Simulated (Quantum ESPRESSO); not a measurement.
## CsPbCl$_{3}$ (changed cell): field gradients at the nuclei

```yaml
crystal:
  lattice:
    - [5.62304, 0.00000, 0.00000]
    - [0.00000, 5.62304, 0.00000]
    - [0.00000, 0.00000, 5.79344]
  atoms:
    - { symbol: Cs, position: [0.00000, 0.00000, 0.00000] }
    - { symbol: Pb, position: [0.50000, 0.50000, 0.50000] }
    - { symbol: Cl, position: [0.00000, 0.50000, 0.50000] }
    - { symbol: Cl, position: [0.50000, 0.00000, 0.50000] }
    - { symbol: Cl, position: [0.50000, 0.50000, 0.00000] }
```
The cell was made here from a computed Materials Project entry: strained by +2 % along the cube axis and by -1 % across it, atoms relaxed (PBE without dispersion, pw.x of a modified build of Quantum ESPRESSO, symmetry kept). The parent is CsPbCl3 in Pm-3m. Stability against distortions was not tested.

Convention: |Vzz| is the largest principal value, η_Q = (Vxx − Vyy)/Vzz, |C_Q| = |eQVzz/h|. Cores are frozen. Against all-electron runs on small test molecules, this scheme's |Vzz| missed by −3 to −9 % on Cl. Cs, Pb had no test against all-electron runs. Spin–orbit coupling is left out, a limit on Cs, Pb.

Quadrupole moments taken as inputs (sizes, barn, from the tables of PySCF and pymatgen): ¹³³Cs 0.00343, ³⁵Cl 0.0817.

**Question.** What do the calculations give at each independent site (field gradients by the PAW reconstruction of the field gradient on a scalar-relativistic PBE ground state (Quantum ESPRESSO, JTH datasets), 25 Ha, k-mesh 4×4×4 through Γ)?

**Answer.** 
```json
[
 {"site": "Cs (atom 1)", "site symmetry": "4/mmm", "Vzz (10²¹ V/m²)": "0.21", "η_Q": "0.00", "∣C_Q∣ (MHz)": "0.018 (¹³³Cs)"},
 {"site": "Pb (atom 2)", "site symmetry": "4/mmm", "Vzz (10²¹ V/m²)": "6.25", "η_Q": "0.00", "∣C_Q∣ (MHz)": "–"},
 {"site": "Cl1 (atoms 3, 4)", "site symmetry": "mmm", "Vzz (10²¹ V/m²)": "8.33", "η_Q": "0.06", "∣C_Q∣ (MHz)": "16.5 (³⁵Cl)"},
 {"site": "Cl2 (atom 5)", "site symmetry": "4/mmm", "Vzz (10²¹ V/m²)": "8.47", "η_Q": "0.00", "∣C_Q∣ (MHz)": "16.7 (³⁵Cl)"}
]
```
